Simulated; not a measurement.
In PBEsol in a plane-wave PAW code, BeAg in the CsCl type structure (Pm-3m) relaxes to a = 2.909 Å. Be has 8 nearest neighbours from 2.52 Å (cubic). Against the elements it lies at 0.087 eV/atom, with no fitted shifts.

Electronic character: metallic (no gap). Gap from PBEsol with spin–orbit coupling: none (metallic).

An equation-of-state fit gives a bulk modulus of 135 GPa. The relaxed-ion elastic constants in GPa are C11 = 181, C12 = 113, C44 = 79.2. The elastic constants imply a Debye temperature near 387 K. The highest mode at Γ lies at 344 cm⁻¹.

The start of the workflow was typed in or built on a structure type; neither database checked (COD, Materials Project) lists it. Its standing as an ambient phase is unchecked. Symmetry was held in the PBEsol relaxation; of distortions, only those at the zone centre were tested. No spin polarisation was allowed. As this level gives no gap, shear constants depend on the k-mesh and smearing (Fermi–Dirac, 0.1 eV here). As this level gives no gap, phonon frequencies hold no LO–TO term and depend on the k-mesh and smearing (Fermi–Dirac, 0.1 eV here). The references are the lowest solids computed at this level, not always the standard phases. Scalar-relativistic: spin–orbit coupling is off unless named, which matters more the heavier the elements.

Potentials: the earlier of the program's two PAW sets. The files were generated under PBE; for other functionals the program regenerates the frozen cores, and for LDA and PBEsol the local potential too.
